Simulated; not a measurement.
MgNi₃B: which magnetic state is lowest?

Theory: DFT r2SCAN, scalar-relativistic, plane waves, PAW.

```
Mg Ni B
1.0
     3.86239    0.00000    0.00000
     0.00000    3.86239    0.00000
     0.00000    0.00000    3.86239
Mg Ni B
1 3 1
Direct
  0.50000 0.50000 0.50000
  0.50000 0.00000 0.00000
  0.00000 0.50000 0.00000
  0.00000 0.00000 0.50000
  0.00000 0.00000 0.00000
```

```
plane-wave cutoff                               : 500 eV
Γ-centred k-mesh                                : 10×10×10
occupation rule                                 : Gaussian smearing, 0.1 eV
list of starting moments (μB, in atom order)    : 0 3.5 3.5 3.5 0
check for lower electronic states after the SCF : off
```

All runs keep this geometry, which isn't relaxed for the lowest state (largest force there 0.000 eV/Å, pressure -4.3 GPa) and needn't be a stable compound; relaxing each order can shift differences of a few meV. r2SCAN tends to overstate moments in metals, so a weak moment here may be absent in the real material. Site moments are spin moments in atom-centred spheres that scale with the neighbour distance. The states are those that the runs reached from these starts; a lower one can exist. No antiferromagnetic start is among these.

**Question.** Starts tried: no spin; large parallel starting moments. Which state comes out lowest, and what are the moments?

**Answer.** The lowest state is ferromagnetic, reached from the start “large parallel starting moments”, with site moments (μB) Ni +0.20 (×3). The next state lies only 2.29 meV/atom higher, which mesh, smearing and relaxation can turn, so the order isn't settled.

```csv
start,ends,energy above lowest (meV/atom),site moments (μB),gap on mesh (eV),P (GPa)
no spin,non-magnetic,2.29,none over 0.05,metal,-4.4
large parallel starting moments,ferromagnetic,0.00,Ni +0.20 (×3),metal,-4.3
```

Cost: 2 runs of about 1 core-minutes in all, on Intel Xeon Platinum 8581C (Emerald Rapids) (shared hosts).